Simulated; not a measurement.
**(Pt,Pd) mixing in the structure of MoPt2**

The calculation used an electronic-structure code, DFT PBE, scalar-relativistic, plane waves, PAW. Settings: 420 eV cutoff, 10×10×8 k-mesh, Gaussian smearing of 0.10 eV, no spin polarisation.

The relaxed crystal:

```yaml
crystal:
  lattice:
    - [1.38922, 1.98716, -4.18030]
    - [1.38922, 1.98716, 4.18030]
    - [2.77845, -3.97432, 0.00000]
  atoms:
    - { symbol: Mo, position: [0.00000, 0.00000, 0.00000] }
    - { symbol: Mo, position: [0.50000, 0.50000, 0.50000] }
    - { symbol: Pt, position: [0.66317, 0.33683, 0.00000] }
    - { symbol: Pt, position: [0.16317, 0.83683, 0.50000] }
    - { symbol: Pt, position: [0.33683, 0.66317, 0.00000] }
    - { symbol: Pt, position: [0.83683, 0.16317, 0.50000] }
```

Pd takes some of the 4 Pt sites (atoms counted from 1 in the order above); cell and atoms are relaxed within the symmetry of each ordered start. The mixing energy is per mixed site over the two end members in this structure and cell, which needn't be the stable phases, so a gain doesn't show that the mixture is stable. These are small ordered cells, not random alloys.

Spin–orbit coupling is left out, which can shift energies with elements as heavy as these.

End members: MoPt2 at 15.39 Å³/atom and MoPd2 at 15.12 Å³/atom.

Problem. Do Pt and Pd mix with a gain or a cost in energy here?

Solution. With a gain in all cells computed: -20.1 meV/site at x = 0.250 (sites 6), -32.6 meV/site at x = 0.500 (sites 4 5), -17.0 meV/site at x = 0.500 (sites 3 5), -20.8 meV/site at x = 0.750 (sites 3 4 6).

Problem. How well does Vegard's rule hold for the volume?

Solution. The excess over the straight line is -0.02 % at x = 0.250, -0.02 % at x = 0.500, +0.01 % at x = 0.500, -0.06 % at x = 0.750.

Cost: 6 runs of about 17 core-minutes in all, on Intel Xeon 6975P-C (Granite Rapids) (shared hosts).